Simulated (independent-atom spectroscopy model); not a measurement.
## X-ray reflectivity of C / Al / Nb₂O₅ / Al₂O₃

Simulated: specular X-ray reflectivity by Parratt recursion with Névot-Croce roughness and Henke factors; no beam divergence or background; θ is the grazing angle of incidence, not 2θ. Photon energy 8047.8 eV; layers from the top.

| layer | density (g/cm³) | thickness (nm) | roughness of its top (nm) |
| --- | --- | --- | --- |
| C | 2.09 | 1.84 | 0.61 |
| Al | 2.3 | 2.24 | 0.61 |
| Nb₂O₅ | 4.27 | 40.1 | 0.27 |
| Al₂O₃ | 3.95 | substrate | 0.47 |

(θ (°), log₁₀ R): (0.070, 0.00), (0.090, -0.01), (0.110, -0.01), (0.130, -0.01), (0.150, -0.01), (0.170, -0.02), (0.190, -0.02), (0.210, -0.03), (0.230, -0.04), (0.250, -0.05), (0.270, -0.09), (0.290, -0.35), (0.310, -0.83), (0.330, -1.10), (0.350, -1.36), (0.370, -1.65), (0.390, -1.82), (0.410, -1.99), (0.430, -2.26), (0.450, -2.50), (0.470, -2.64), (0.490, -2.83), (0.510, -3.17), (0.530, -3.55), (0.550, -3.76), (0.570, -4.03), (0.590, -4.77), (0.610, -5.41), (0.630, -4.60), (0.650, -4.48), (0.670, -4.28), (0.690, -3.95), (0.710, -3.77), (0.730, -3.72), (0.750, -3.74), (0.770, -3.69), (0.790, -3.60), (0.810, -3.54), (0.830, -3.56), (0.850, -3.60), (0.870, -3.59), (0.890, -3.55), (0.910, -3.53), (0.930, -3.57), (0.950, -3.62), (0.970, -3.63), (0.990, -3.62), (1.010, -3.63), (1.030, -3.68), (1.050, -3.74)

The reflectivity stays below one half from 0.29° on. Away from its ends the grid shows 2 minima deeper than 0.02 in log₁₀ R, and log₁₀ R is -3.7 at 1.05°.
